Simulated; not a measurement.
Input and command of a plane-wave DFT calculation:

```yaml
crystal:
  lattice:
    - [-2.0746141502, 2.0746141502, 4.6477277918]
    - [2.0746141502, -2.0746141502, 4.6477277918]
    - [2.0746141502, 2.0746141502, -4.6477277918]
  atoms:
    - { symbol: Ni, position: [-0.0008016198, -0.0008016198, 0.0] }
    - { symbol: Ge, position: [0.4006445035, 0.4006445035, 0.0] }
    - { symbol: Ge, position: [0.7541088394, 0.2541088394, 0.5] }
    - { symbol: Ge, position: [0.2541088394, 0.7541088394, 0.5] }
    - { symbol: Pt, position: [0.6476394375, 0.6476394375, 0.0] }
basis:
  ecutwfc: 420
kpoints:
  mp_grid: { grid: [6, 6, 6] }
hamiltonian:
  xc: pbesol
scf:
  occupations: { method: gaussian, width: 0.1 }
output:
  forces: true
  stress: true
  eigenvalues: true
relax:
  adjacent_minimum: "off"
  f_tol: 0.05
  max_steps: 60
  cell: { stress_tol: 0.5 }
```

```bash
dft run input.yaml --threads 1 --pin off --max-ram 2560MiB --backend cpu --events-out ev --progress --plain --runs-dir out
```

Processor: Intel(R) Xeon(R) 6975P-C (Granite Rapids), 1 thread, on a host shared with other jobs.

Q: Estimate time, memory and problem size.

A: About 3.3 min on 1 thread of Intel(R) Xeon(R) 6975P-C (Granite Rapids), with other jobs on the host, peak memory 0.52 GiB. It solves 47 bands at 30 k points (the mesh reduced by symmetry) with about 1799 plane waves (on the last cell), in 195 SCF iterations over 24 ionic steps.
